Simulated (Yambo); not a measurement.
Optical response of SiO2

```xyz
12
Lattice="5.4597 -4.2195 0.0000 5.4597 4.2195 0.0000 -2.0553 0.0000 4.6510" Properties=species:S:1:pos:R:3 pbc="T T T"
O      0.7764    -0.3225     2.7512
O      8.0876     0.3225     1.8998
O      7.0599    -0.3225     4.2253
O      1.8041     0.3225     0.4257
O      3.9182     2.8643     3.4883
O      4.9459    -2.8643     1.1628
O      1.7022     2.1097     2.3255
O      2.7299    -2.1097     0.0000
Si     8.9510     0.8684     0.6525
Si    -0.0869    -0.8684     3.9985
Si     0.9408     0.8684     1.6730
Si     7.9233    -0.8684     2.9780
```

Yambo, RPA with local fields on PBEsol bands; 4×4×4 mesh, 157 bands, 3 Ry local-field block, 0.2 eV broadening; field along z.

```tsv
E (eV)	Im ε	Re ε	Im ε, independent particles
0.0	0.00	1.97	0.00
0.6	0.00	1.98	0.00
1.2	0.00	1.98	0.00
1.9	0.00	2.00	0.01
2.5	0.01	2.01	0.01
3.1	0.01	2.04	0.01
3.8	0.01	2.07	0.01
4.4	0.02	2.12	0.02
5.0	0.02	2.17	0.02
5.6	0.03	2.25	0.03
6.2	0.05	2.36	0.05
6.9	0.08	2.52	0.09
7.5	0.21	2.79	0.23
8.1	0.57	2.89	0.63
8.8	1.02	3.08	1.12
9.4	1.54	2.97	1.76
10.0	2.14	2.28	2.46
10.6	1.80	1.55	2.02
11.2	1.52	1.54	1.85
11.9	1.43	1.27	1.64
12.5	1.14	1.28	1.28
13.1	1.09	1.51	1.21
13.8	1.20	1.62	1.36
14.4	1.41	1.52	1.63
15.0	1.67	1.29	1.96
15.6	1.49	0.90	1.80
16.2	1.54	0.81	1.79
16.9	1.22	0.58	1.40
17.5	1.06	0.57	1.32
18.1	0.93	0.53	1.29
18.8	0.81	0.62	1.05
19.4	0.76	0.59	0.92
20.0	0.71	0.64	0.93
```

Peak heights and small wiggles depend on the k mesh. Convergence of the RPA response with its 4×4×4 mesh was not tested. No excitonic effects at this level.

Geometry of the Materials Project entry, not relaxed at this level.

This is not the ordinary phase of the substance.
